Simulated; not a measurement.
hypothetical SiC (space group P6_422)

```xyz
6
Lattice="3.0850 0.0000 0.0000 -1.5425 2.6717 0.0000 0.0000 0.0000 7.0617" Properties=species:S:1:pos:R:3 pbc="T T T"
Si    -0.7712     1.3358     2.3539
Si     0.7712     1.3358     4.7078
Si     1.5425     0.0000     0.0000
C     -0.7712     1.3358     5.8848
C      0.7712     1.3358     1.1770
C      1.5425     0.0000     3.5309
```

Equation-of-state scan: isotropic scaling of the cell above, V₀ being its volume. Symmetry pins the atoms to their sites.

The numbers are results of PBE (plane waves to 420 eV, PAW, scalar-relativistic), not measurements. k mesh 12×12×5 (Γ-centred), Fermi-Dirac smearing 0.05 eV. Energies are smeared free energies. Compression counts positive. With the shape held, the modulus is that of even scaling; a crystal free to change shape is softer. SiC was placed on the given prototype; in this space group it isn't among the measured cells at hand, so it is a hypothetical phase, unless it forms under other conditions; the measured ambient cells at hand have space group No. 186 or 216. SiC was relaxed with its symmetry unable to fall. The relaxation of SiC began in P3_121 and ended in this group. ΔE is measured from the relaxed starting cell.

```json
[
 {"V (Å³/atom)": "8.730", "ΔE (meV/atom)": "withheld"},
 {"V (Å³/atom)": "8.973", "ΔE (meV/atom)": "43.5"},
 {"V (Å³/atom)": "9.216", "ΔE (meV/atom)": "18.5"},
 {"V (Å³/atom)": "9.458", "ΔE (meV/atom)": "4.4"},
 {"V (Å³/atom)": "9.701", "ΔE (meV/atom)": "0.0"},
 {"V (Å³/atom)": "9.943", "ΔE (meV/atom)": "4.1"},
 {"V (Å³/atom)": "10.186", "ΔE (meV/atom)": "15.6"},
 {"V (Å³/atom)": "10.428", "ΔE (meV/atom)": "33.7"},
 {"V (Å³/atom)": "10.671", "ΔE (meV/atom)": "57.5"}
]
```

### Question
Fit a third-order Birch-Murnaghan form (E₀, V₀, B₀, B₀′ free) to the given rows and predict ΔE at V = 8.730.

### Answer
Least squares on the 8 given rows: ΔE = E₀ + (9V₀B₀/16)·y²·[2 + (B₀′ − 4)y], y = (V₀/V)^(2/3) − 1, with V₀ = 9.700 Å³/atom, B₀ = 223.6 GPa (160.2 GPa = 1 eV/Å³; the term in eV is multiplied by 1000), B₀′ = 4.17, E₀ = 0.02 meV/atom; root-mean-square residual 0.04 meV/atom. At 8.730 the fit gives 81.2 meV/atom; the calculation gives 80.9 meV/atom, so the extrapolation is off by 0.3 (+0.4 %). For the pressure the fit gives 29.4 GPa against the computed 29.2 GPa.

(A scan under strain: stresses follow from slopes of the energy per volume, elastic moduli from its curvatures.)
